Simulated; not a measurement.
WO3:
```xyz
4
Lattice="3.8261 0.0000 0.0000 0.0000 3.8261 0.0000 0.0000 0.0000 3.8261" Properties=species:S:1:pos:R:3 pbc="T T T"
W      0.0000     0.0000     0.0000
O      0.0000     0.0000     1.9131
O      1.9131     0.0000     0.0000
O      0.0000     1.9131     0.0000
```

Relaxed with PBE. Special points in fractions of this cell's reciprocal vectors: Γ (0.000, 0.000, 0.000); X (0.000, 0.500, 0.000); M (0.500, 0.500, 0.000); R (0.500, 0.500, 0.500).

Problem. List the band energies nearest the valence-band maximum at these points for PBE (plane waves, PAW).

Solution. In eV from the valence-band maximum; about four levels below and three above (degenerate sets whole), none deeper than 8.9 eV; points with the same levels are listed once.

```csv
k,below,above
Γ,-1.14 -1.14 -1.14 -1.03 -1.03 -1.03,0.63 0.63 0.63
X,-2.39 -1.42 -1.05 -1.05,0.68 4.02 4.02
M,-2.23 -1.86 -1.86 -0.01,4.04 4.04 5.36
R,-5.27 -5.27 -5.27 0.00 0.00 0.00,5.38 5.38 5.38
```

Space group Pm-3m (ReO3 type). The first step of the workflow began from a Materials Project structure, measured or hypothetical; the Crystallography Open Database copy checked does not list it. COD files the formula under space group No. 2, 14, 62, 129, 130, 191, so this cell is another polymorph or a model. Whether it is the stable phase at ambient conditions was not checked. The PBE relaxation kept the symmetry of its start. At this level the phase is dynamically unstable (imaginary phonons). The run is not spin-polarised. No Hubbard U is applied. Scalar-relativistic: spin–orbit coupling is off unless named, which matters more the heavier the elements.

Potentials: the later of the program's two PAW sets.
